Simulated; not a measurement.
## Two states of TiTe

```
Ti Te
1.0
     5.98080    2.99040    2.99040
     2.99040    5.98080    2.99040
     2.99040    2.99040    5.98080
Ti Te
2 2
Direct
  0.00000 0.00000 0.00000
  0.50000 0.50000 0.50000
  0.25000 0.25000 0.25000
  0.75000 0.75000 0.75000
```

Single point with r2SCAN. Cutoff 500 eV, PAW datasets, 6×6×6 Γ-centred k mesh, gaussian filling (width 0.0686 eV).

State A: Ti1 up, Ti2 down (collinear spin). State B: Ti1 up, Ti2 up (collinear spin).

Which state is lower, and how do they differ?

State A is lower by 25.3 meV an atom at zero smearing.

| state | free energy (meV/atom) | largest moment in a small sphere (μB) | net moment (μB/cell) | gap on mesh (eV) | pressure (GPa) | largest force (eV/Å) |
| --- | --- | --- | --- | --- | --- | --- |
| A | 0.0 | 1.65 | 0.00 | 0.34 | -3.5 | 0.00 |
| B | 25.2 | 1.71 | 3.98 | 0.02 (under the smearing) | -2.6 | 0.03 |

Origin: a known structure type with other elements, at an estimated volume, so it need not be a known compound. Caveats: no spin-orbit coupling, which can shift this gap by tenths of an eV.

Run times: of two timed runs behind this (inputs of 4 atoms), the shorter needed 3.3 min of wall time and the longer 3.6 min, on one thread (processor not recorded). The program was a development build.
